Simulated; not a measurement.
CsCdF₃ (cubic perovskite, space group No. 221) under volume change, PBEsol in a plane-wave PAW code, scaled uniformly.

```
V (Å³/atom)  E − E(relaxed) (meV/atom)  P (GPa)  gap on the k-mesh (eV)
-----------  -------------------------  -------  ----------------------
16.163                            33.8     7.45                    3.40
16.696                            14.1     4.51                    3.34
17.229                             3.3     2.05                    3.28
17.762                             0.0     0.00                    3.23
18.295                             3.0    -1.71                    3.17
18.828                            11.1    -3.14                    3.12
19.361                            23.6    -4.33                    3.06
```

Q: What does a third-order Birch–Murnaghan fit give for V₀, B₀ and B′?

A: V₀ = 17.76 Å³/atom, B₀ = 62.4 GPa, B′ = 5.0.

Q: How does the gap respond to pressure near equilibrium?

A: dE_g/d ln V ≈ -1.9 eV, so dE_g/dP = −(dE_g/d ln V)/B₀ ≈ 30 meV/GPa (for the gap sampled on this mesh).

Space group Pm-3m (cubic perovskite). The first step of the workflow began from a Materials Project structure, measured or hypothetical; the Crystallography Open Database copy checked does not list it. Its standing as an ambient phase is unchecked. The cell was relaxed with PBEsol under the symmetry of its start; whether a distortion lowers the energy is not shown. Spin–orbit coupling is left out wherever it is not named.

Potentials: the later of the program's two PAW sets.
